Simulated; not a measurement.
This run works on a generated trial structure, not on a known crystal.

Input and command of a plane-wave DFT calculation:

```yaml
crystal:
  lattice:
    - [3.73011027, 0.0, 0.0]
    - [-1.86505513, 3.23037025, 0.0]
    - [0.0, 0.0, 6.65781651]
  atoms:
    - { symbol: Mg, position: [0.0, 0.0, 0.5] }
    - { symbol: Zn, position: [0.0, 0.0, 0.79864349] }
    - { symbol: Zn, position: [0.0, 0.0, 0.20135651] }
    - { symbol: O, position: [0.33333333, 0.66666667, 0.0], spin: 1.0 }
    - { symbol: O, position: [0.66666667, 0.33333333, 0.0], spin: 1.0 }
    - { symbol: O, position: [0.0, 0.0, 0.0], spin: 1.0 }
basis:
  ecutwfc: 420
kpoints:
  mp_grid: { grid: [6, 6, 4] }
hamiltonian:
  xc: pbe
scf:
  occupations: { method: gaussian, width: 0.1 }
  lower_state_search: "off"
output:
  forces: true
  stress: true
  eigenvalues: true
  populations: true
magnetization:
  spin_polarized: true
relax:
  adjacent_minimum: "off"
  f_tol: 0.04
  max_steps: 70
  cell: { stress_tol: 0.4 }
```

```bash
dft run input.yaml --threads 1 --pin off --max-ram 2560MiB --backend cpu --events-out ev --progress --plain --runs-dir out
```

Processor: AMD EPYC 7R43 64-Core Processor (Zen 3), 1 thread, on a host shared with other jobs.

How long does it run, and how much memory does it take?

About 3.2 min, peak memory 0.48 GiB. It solves 34 bands at 21 k points (after reduction by symmetry) with about 2189 plane waves (on the last cell), in 176 SCF iterations over 15 ionic steps.
